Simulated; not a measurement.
## TiPd: stiffness from a series of strains

```yaml
crystal:
  lattice:
    - [3.18000, 0.00000, 0.00000]
    - [0.00000, 3.18000, 0.00000]
    - [0.00000, 0.00000, 3.18000]
  atoms:
    - { symbol: Ti, position: [0.50000, 0.50000, 0.50000] }
    - { symbol: Pd, position: [0.00000, 0.00000, 0.00000] }
```

Atoms are numbered in the order listed.

The geometry is COD entry 1523469, unchecked; take it as a test cell.

Spin polarisation is left out, and whether a magnetic state lies lower isn't shown here.

The calculation used DFT, PBEsol, all-electron LAPW, scalar-relativistic.

Sampling and basis: a Γ-centred 13×13×13 k mesh, Fermi–Dirac smearing of 0.08 eV, basis error target 0.5 meV/atom, no spin polarisation.

The strain is applied along the Cartesian axes of the cell as listed (the other components stay zero). Fractional coordinates are held (clamped ions).

σ is the change of stress from the unstrained cell, whose pressure is -6.85 GPa (positive in compression); in σ tension is positive, so slopes are stress–strain coefficients at that pressure. In a metal the k mesh adds noise.

Only quantities that a quadratic follows smoothly over the whole series are listed; rougher ones are left out.

```csv
εzz,σzz (GPa),σxx (GPa)
-0.0200,-2.30,-3.19
-0.0100,-1.16,-1.54
0.0000,0.00,0.00
0.0200,2.37,2.77
```

(1) Fit the series and read off the stiffness at zero strain.

(2) One run, at εzz = 0.0100, is withheld. Predict its row.

Results:

(1) Least-squares fits y = p0 + p1 x + p2 x² to the rows give σzz (GPa): p1 = 117, p2 = 89; σxx (GPa): p1 = 149, p2 = -530. So C11 = 117 GPa and C12 = 149 GPa, which gives B = (C11 + 2 C12)/3 = 138 GPa.

(2) The fits give 1.18, 1.44; the run gave 1.19, 1.43.

Run times: 5 timed runs behind this (inputs of 2 atoms) took 18 to 49 s of wall time each (median 45 s), on one thread of Intel Xeon 6975P-C (Granite Rapids) or Intel Xeon Platinum 8488C (Sapphire Rapids). Launch command: `dft run input.yaml --threads 1 --pin off --max-ram 3072MiB --backend cpu --events-out ev --progress --plain --runs-dir out`. The hosts were shared with other jobs. The program was a development build.
